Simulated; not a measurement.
# Two-dimensional Cr2OSeTe, first-principles data

Cr2OSeTe:
```yaml
crystal:
  lattice:
    - [3.92647, 0.00000, 0.00000]
    - [0.00000, 3.92647, 0.00000]
    - [0.00000, 0.00000, 33.00000]
  atoms:
    - { symbol: O, position: [0.00000, 0.00000, 0.49120] }
    - { symbol: Cr, position: [0.50000, 0.00000, 0.49592] }
    - { symbol: Cr, position: [0.00000, 0.50000, 0.49592] }
    - { symbol: Te, position: [0.50000, 0.50000, 0.55419] }
    - { symbol: Se, position: [0.50000, 0.50000, 0.44581] }
```
The run is spin-polarised; directions of the spins, atom by atom: 0 ↑ ↓ 0 0.
The layer is periodic in x and y and isolated along z.

Method: the unnamed program at the PBE level (PAW). Lattice and atoms are relaxed at this level; other levels are named.

### Structure

| Property | Result |
|---|---|
| In-plane lattice | a = 3.926 Å |
| Distance between the outermost nuclei | 3.58 Å |

### Electronic structure

| Item | Value |
|---|---|
| Electronic character | metallic |
| Work function | 4.39 eV on the upper (Te) side, 4.99 eV on the lower (Se) side |
| Step of the vacuum level across the layer | 0.59 eV |

### Magnetism

| Property | Result |
|---|---|
| Magnetic order | antiferromagnetic |
| Net moment | 0.00 μB per atom |

Space group P4mm (V2Se2O-type). The layer was typed in or built on a layer type; whether it exists free-standing was not checked. The PBE relaxation kept the symmetry of its start, as lowered by the spin order; whether a distortion lowers the energy is not shown. Spin order of the final state: antiferromagnetic, chosen from 3 collinear starts compared on coarse meshes (ties went to the first, and starts can fall back to one state), not a proven ground state. No Hubbard U is applied. The compound may be a true metal, but semilocal functionals without U, or a wrong spin order, can also close a gap. Spin–orbit coupling is left out wherever it is not named.

Potentials: the later of the program's two PAW sets.
